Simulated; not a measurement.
Input and command of a calculation (plane waves; scalar-relativistic PAW potentials unless the input names others):

```yaml
crystal:
  lattice:
    - [3.0341981248, 1.7517951042, 7.4888576518]
    - [-3.0341981248, 1.7517951042, 7.4888576518]
    - [0.0, -3.5035902083, 7.4888576519]
  atoms:
    - { symbol: K, position: [0.646738432, 0.646738432, 0.646738432] }
    - { symbol: K, position: [0.353261568, 0.353261568, 0.353261568] }
    - { symbol: Sb, position: [0.8402584118, 0.8402584118, 0.8402584118] }
    - { symbol: Sb, position: [0.1597415882, 0.1597415882, 0.1597415882] }
    - { symbol: S, position: [0.7719532435, 0.0873522897, 0.4831678385] }
    - { symbol: S, position: [0.0873522897, 0.4831678385, 0.7719532435] }
    - { symbol: S, position: [0.4831678385, 0.7719532435, 0.0873522897] }
    - { symbol: S, position: [0.2280467565, 0.9126477103, 0.5168321615] }
    - { symbol: S, position: [0.9126477103, 0.5168321615, 0.2280467565] }
    - { symbol: S, position: [0.5168321615, 0.2280467565, 0.9126477103] }
basis:
  ecutwfc: 500
kpoints:
  mp_grid: { grid: [6, 6, 6] }
hamiltonian:
  xc: r2scan
  hubbard: { sites: [{ species: K, l: p, u_eff: 40.0 }] }
scf:
  occupations: { method: gaussian, width: 0.02 }
  max_iter: 100
output:
  forces: true
  eigenvalues: true
  stress: true
```

```bash
dft run input.yaml --threads 2 --pin off --max-ram 3584MiB --backend cpu --events-out ev --progress --plain --runs-dir out
```

Abridged log:
```
Basis set: ecut = 500 eV, 5961 PW (Γ), exchange–correlation on 256×256×256 points (64 copies of the dense FFT grid, shifted against one another)
Bands: 52, of which v1, the nominal top of the filled ones, is band 42 counted from 1 (41 counted from 0)
Symmetry: 6 space group operations
k-points: 40 of 216
SCF iter   1: F=—  HF=-21507.144993 eV  |F-HF|=—  |Δ(HF+E_count)|=         —  Δρ=4.78e-2  dr2=9.41e0  dr2_τ=2.73e-1  ethr=3.10e-3  ⟨swp⟩=12.2  Hψ=11788  notcnv=0
SCF iter   2: F=—  HF=-21505.395999 eV  |F-HF|=—  |Δ(HF+E_count)|=    1.75e0  Δρ=2.35e-2  dr2=1.54e0  dr2_τ=3.46e-2  ethr=3.10e-3  ⟨swp⟩=4.8  Hψ=5404  notcnv=0  defer=194
SCF iter   3: F=—  HF=-21505.335537 eV  |F-HF|=—  |Δ(HF+E_count)|=   6.05e-2  Δρ=6.64e-3  dr2=1.38e-1  dr2_τ=3.07e-3  ethr=1.83e-3  ⟨swp⟩=4.2  Hψ=3629  notcnv=0  defer=194
SCF iter   4: F=—  HF=-21505.343650 eV  |F-HF|=—  |Δ(HF+E_count)|=   8.11e-3  Δρ=1.47e-3  dr2=1.03e-2  dr2_τ=2.83e-4  ethr=1.65e-4  ⟨swp⟩=4.8  Hψ=4732  notcnv=0  defer=182
SCF iter   5: F=—  HF=-21505.346956 eV  |F-HF|=—  |Δ(HF+E_count)|=   3.31e-3  Δρ=3.50e-4  dr2=6.24e-4  dr2_τ=1.38e-5  ethr=1.23e-5  ⟨swp⟩=2.8  Hψ=3961  notcnv=0  defer=181
SCF iter   6: F=—  HF=-21505.347449 eV  |F-HF|=—  |Δ(HF+E_count)|=   4.93e-4  Δρ=9.40e-5  dr2=4.97e-5  dr2_τ=2.51e-6  ethr=7.43e-7  ⟨swp⟩=2.6  Hψ=4336  notcnv=0  defer=181
SCF iter   7: F=—  HF=-21505.347390 eV  |F-HF|=—  |Δ(HF+E_count)|=   5.86e-5  Δρ=3.01e-5  dr2=2.42e-6  dr2_τ=1.88e-7  ethr=5.91e-8  ⟨swp⟩=3.0  Hψ=4447  notcnv=0  defer=181
SCF iter   8: F=—  HF=-21505.347393 eV  |F-HF|=—  |Δ(HF+E_count)|=   3.01e-6  Δρ=8.56e-6  dr2=2.03e-7  dr2_τ=1.69e-8  ethr=2.88e-9  ⟨swp⟩=3.3  Hψ=4576  notcnv=0  defer=181
SCF iter   9: F=-21505.347393 eV  HF=-21505.347393 eV  |F-HF|=2.54e-9  |Δ(HF+E_count)|=   1.06e-7  Δρ=1.91e-6  dr2=9.50e-9  dr2_τ=9.88e-10  ethr=1.19e-10  ⟨swp⟩=20.9  Hψ=14910  notcnv=0
SCF 1 converged in 9 iterations: F = -21505.347393 eV  dr2 = 9.50e-9
SCF converged after 9 iterations
Free energy (F): -21505.347393 eV
Harris-Foulkes:  -21505.347393 eV  (|F-HF|=2.54e-9)
Internal energy: -21505.347393 eV  (E = F + TS)
E sigma→0 (E₀):  -21505.347393 eV
Fermi energy:    7.677856 eV
--- Forces (eV/Å), atoms counted from 1 ---
  atom   1  K      0.00000000     0.00000000    -0.26904700
  atom   2  K      0.00000000     0.00000000     0.26904700
  atom   3  Sb     0.00000000     0.00000000     2.74396345
  atom   4  Sb     0.00000000     0.00000000    -2.74396345
  atom   5  S     -1.11180599     1.62564517    -3.45268698
  atom   6  S      1.96375301     0.15002965    -3.45268698
  atom   7  S     -0.85194702    -1.77567481    -3.45268698
  atom   8  S      1.11180599    -1.62564517     3.45268698
  atom   9  S     -1.96375301    -0.15002965     3.45268698
  atom  10  S      0.85194702     1.77567481     3.45268698
--- Stress (GPa, compression-positive) ---
       22.497581       0.000000       0.000000
        0.000000      22.497581       0.000000
        0.000000       0.000000      24.300531
  P = ⅓ Tr σ = 23.0986 GPa (230.986 kbar)
Occupation matrices written to <dir>
```

Find the fault.

The fault is an enormous or negative U (hamiltonian.hubbard: not typed → {"sites": [{"species": "K", "l": "p", "u_eff": 40.0}]}, the first being the value of the sound run). Setting it back cures it. The run converged all the same, with an energy at zero smearing 1.4 eV/atom above the reference's (the Hamiltonian itself differs), pressure 23.10 GPa, largest force 3.975 eV/Å, gap on the mesh 1.93 eV, so convergence alone doesn't show that an input is right. A reference run from the same start on usual settings converged with pressure 19.08 GPa, largest force 4.575 eV/Å, gap on the mesh 1.90 eV.

The run took 110 s on 2 threads of Arm Neoverse N1 (shared host), peak memory 2.4 GiB.